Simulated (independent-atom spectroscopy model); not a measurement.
Calculated thin-foil intensities (RBEB ionisation, xraylib yields and rates) for an ideal detector. Only a fixed set of main lines is modelled (Kα, Kβ; from Sc Lℓ, Lη, Lα, Lβ1-4,6,15, Lγ1-3; from Gd Mα and Mβ, which are rough), and Siegbahn partners within 80 eV are merged at their weighted mean. Lines under 0.5 % are left out. Conditions: 120 keV beam, spectrum up to 20 keV.

**Question.** Every element of the compound shows at least one peak. Which elements are present, and in what ratio?

```
energy (keV)  relative intensity
       0.525               100.0
       1.254                 9.2
       1.482                 1.0
       1.694                24.9
       1.752                10.7
       1.773                78.5
       1.823                 1.5
       1.834                24.7
       4.633                0.85
       5.228                21.4
       5.722                 9.3
       5.723                 1.4
       5.829                 2.1
       6.090                 3.5
       6.604                 1.6
       6.894                0.83
       7.387                 2.0
       8.391                41.8
       9.525                 2.8
       9.672                18.5
       9.819                 3.5
       9.960                 7.4
      11.285                 3.4
      11.646                 1.6
      13.375                13.4
      14.958                 2.1
```

In this model the signal per atom, relative to the largest, is 0.318 for the peak at 0.525, 0.469 for the peak at 1.254, 0.634 for the peak at 1.694, 1.00 for the peak at 1.773, 0.545 for the peak at 5.228.

**Answer.** Rb₂Nd₂MgW₄O₁₆. Assignments: 0.525 O Kα1,2, 1.254 Mg Kα1,2, 1.482 Rb Lℓ, 1.694 Rb Lα1,2, 1.752 Rb Lβ1, 1.773 W Mα1,2, 1.823 Rb Lβ3,4, 1.834 W Mβ, 4.633 Nd Lℓ, 5.228 Nd Lα1,2, 5.722 Nd Lβ1, 5.723 Nd Lβ4, 5.829 Nd Lβ3, 6.090 Nd Lβ2,15, 6.604 Nd Lγ1, 6.894 Nd Lγ2,3, 7.387 W Lℓ, 8.391 W Lα1,2, 9.525 W Lβ4, 9.672 W Lβ1, 9.819 W Lβ3, 9.960 W Lβ2,15, 11.285 W Lγ1, 11.646 W Lγ2,3, 13.375 Rb Kα1,2, 14.958 Rb Kβ1,3. Intensity over signal per atom gives O 100.0/0.318 ≈ 310, Mg 9.2/0.469 ≈ 20, Rb 24.9/0.634 ≈ 39, W 78.5/1.00 ≈ 79, Nd 21.4/0.545 ≈ 39, in the ratio 16 : 1 : 2 : 4 : 2.
